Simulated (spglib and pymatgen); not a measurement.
The cell below is in an arbitrary setting: basis, origin, orientation and order of atoms are not standard.

```yaml
crystal:
  lattice:
    - [-6.11050, 1.80775, 0.41098]
    - [10.22413, 1.82336, 2.85524]
    - [-11.55299, 3.82295, -5.52515]
  atoms:
    - { symbol: Ag, position: [0.49697, 0.37562, 0.15079] }
    - { symbol: Ag, position: [0.99697, 0.37562, 0.65079] }
    - { symbol: Ba, position: [0.74697, 0.87562, 0.90079] }
    - { symbol: Ge, position: [0.24697, 0.87562, 0.40079] }
    - { symbol: S, position: [0.21356, 0.49774, 0.05632] }
    - { symbol: S, position: [0.52462, 0.87562, 0.74526] }
    - { symbol: S, position: [0.65826, 0.87562, 0.36738] }
    - { symbol: S, position: [0.59144, 0.25350, 0.43420] }
```

Q: Determine the space group and list the independent atoms.

A: Tetragonal, point group -42m, Pearson symbol tI16; the primitive cell holds 8 atoms. Sites, in one of the equivalent choices of origin:

Space group I-42m (No. 121); a = 6.862 Å, b = 6.862 Å, c = 8.302 Å, α = 90.00°, β = 90.00°, γ = 90.00°

```csv
atom,site,symmetry,x,y,z
Ba,2a,-42m,0.0000,0.0000,0.0000
Ag,4d,-4..,0.0000,0.5000,0.2500
Ge,2b,-42m,0.0000,0.0000,0.5000
S,8i,..m,0.1889,0.1889,0.3445
```

Structure: Materials Project mp-7394, relaxed with DFT. (spglib and pymatgen; tolerance 0.01 Å.)
